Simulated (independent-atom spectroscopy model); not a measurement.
# Microprobe k-ratios of La₂MgTiO₆

Material: La₂MgTiO₆, density 5.915 g/cm³ (from a DFT-relaxed cell). k-ratios are calculated against notional pure-element standards by Monte Carlo with 8000 tracks; absorption is included, secondary fluorescence is not, and H to Be give no line. Absorption of lines under 1 keV comes from tables that are poor there, so their k-ratios are uncertain by tens of per cent; lines near an edge of the matrix are ill-defined too.

Beam 15 keV at normal incidence, take-off angle 40°.

| line | mass share (%) | k-ratio | k / mass fraction | escaping fraction | mean depth (nm) |
| --- | --- | --- | --- | --- | --- |
| La Lα | 62.3 | 0.542 | 0.87 | 0.95 | 250 |
| Mg Kα | 5.5 | 0.0250 | 0.46 | 0.34 | 310 |
| Ti Kα | 10.7 | 0.109 | 1.02 | 0.95 | 250 |
| O Kα | 21.5 | 0.120 | 0.56 | 0.30 | 320 |

Run: 0.76 s of CPU time on 1 thread of Intel(R) Xeon(R) Processor @ 2.60GHz (shared host), peak memory 0.87 GiB. The time includes the standards where they had not yet been cached.
